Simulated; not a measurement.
# ScN₄Si₂ as a free-standing sheet: computed properties

ScN$_{4}$Si$_{2}$:
```
CELL_PARAMETERS angstrom
      2.98685     0.00000     0.00000
     -1.49342     2.58668     0.00000
      0.00000     0.00000    40.00000
ATOMIC_POSITIONS crystal
  N  0.33333 0.66667 0.41171
  Si 0.66667 0.33333 0.42409
  N  0.66667 0.33333 0.46801
  Sc 0.00000 0.00000 0.50000
  N  0.33333 0.66667 0.53199
  Si 0.33333 0.66667 0.57591
  N  0.66667 0.33333 0.58829
```
The layer is periodic in x and y and isolated along z.

Method: PBE in a plane-wave PAW code. Lattice and atoms are relaxed at this level; other levels are named.

**Structure**

```json
{
  "In-plane lattice": "a = 2.987 Å",
  "distance_between_the_outermost_nuclei": "7.06 Å"
}
```

**Electronic structure**

```json
{
  "electronic_character": "metallic",
  "work_function": "6.95 eV"
}
```

**Phonons**

```json
{
 "highest_zone_centre_frequency": "891 cm⁻¹",
 "Dynamical stability at Γ": "no clearly imaginary mode"
}
```

Space group P-3m1 (MA2Z4 (octahedral core, outer Z over the far inner Z)-type). The layer was typed in or built on a layer type; whether it exists free-standing was not checked. The PBE relaxation kept the symmetry of its start. The workflow began spin-polarised and lost its moments. The result is non-magnetic. The cell computed holds one Sc atom, so no antiferromagnetic order was within reach. As this level gives no gap, phonon frequencies hold no LO–TO term and depend on the k-mesh and smearing (Fermi–Dirac, 0.1 eV here).

Potentials: the later of the program's two PAW sets.
